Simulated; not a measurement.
# NaAc

Method: PBE, scalar-relativistic; no spin polarisation; PAW, 600 eV, 10×10×6 k-mesh, Gaussian smearing of 0.05 eV. The datasets are the program's generated set soft_2.

```yaml
crystal:
  lattice:
    - [3.84004, 0.00000, 0.00000]
    - [-1.92002, 3.32558, 0.00000]
    - [0.00000, 0.00000, 6.61219]
  atoms:
    - { symbol: Ac, position: [0.33333, 0.66667, 0.50000] }
    - { symbol: Na, position: [0.00000, 0.00000, 0.00000] }
```

The chain of runs began from a structure of the Materials Project database, expanded in volume; all values here are this work's own. Such entries can be computed or ordered models and not known phases.

The cell above was scaled in volume, and shape and atoms were relaxed at each volume within its symmetry. Energies are counted from the cell above.

At this volume the pressure is 0.09 GPa.

A non-hydrostatic stress of up to 0.2 GPa remains in this cell.

| V (Å³/atom) | ΔE (meV/atom) | P from the stress (GPa) |
| --- | --- | --- |
| 40.531 | 4.00 | 0.79 |
| 41.376 | 0.89 | 0.39 |
| 42.220 | 0.00 | 0.09 |
| 43.064 | 0.39 | -0.26 |
| 43.909 | 2.57 | -0.56 |
| 45.175 | 8.63 | -0.96 |
| 46.442 | 17.46 | -1.28 |

Question: Do the energies and the pressures agree? Compare −ΔE/ΔV between neighbouring points (1 meV/Å³ = 0.1602 GPa) with the mean of their pressures.

Answer: 
```csv
interval (Å³/atom),−ΔE/ΔV (GPa),mean P (GPa)
40.53 to 41.38,0.6,0.6
41.38 to 42.22,0.2,0.2
42.22 to 43.06,-0.1,-0.1
43.06 to 43.91,-0.4,-0.4
43.91 to 45.18,-0.8,-0.8
45.18 to 46.44,-1.1,-1.1
```
They differ by 0.07 GPa at most.

Question: What do the two routes give for V0, B0 and B0′?

Answer: A third-order Birch–Murnaghan fit of the energies: V0 = 42.34 Å³/atom, B0 = 16.2 GPa, B0′ = 3.0. A polynomial of P in ln V, with B = −dP/d ln V at P = 0: V0 = 42.39 Å³/atom, B0 = 16.8 GPa, B0′ = 2.6. B0′ isn't converged to its last digit.

B0·V0 = 16.2 GPa × 42.34 Å³ = 4.27 eV/atom sets the scale: near the minimum ΔE ≈ ½ B0 V0 x², with x = V/V0 − 1, and a pressure of 0.16 GPa squeezes the volume by about 1 %. At the ends of the curve: x = −4.3 % predicts 3.9 meV/atom and the run gives 4.0; x = +9.7 % predicts 20.0 meV/atom and the run gives 17.5. The curve is steeper than the parabola on the compressed side and flatter on the expanded side: the bulk modulus rises with pressure.

These numbers lack spin–orbit coupling. The run is a metal.

Wall times with 2 atoms in the input, where recorded: PBE fixed-volume relaxation (6 runs), 9.8 to 20 s each; PBE single point, 18 s. They ran on 2 threads (processor not recorded). Each time covers all that its run computed. The program was a development build.
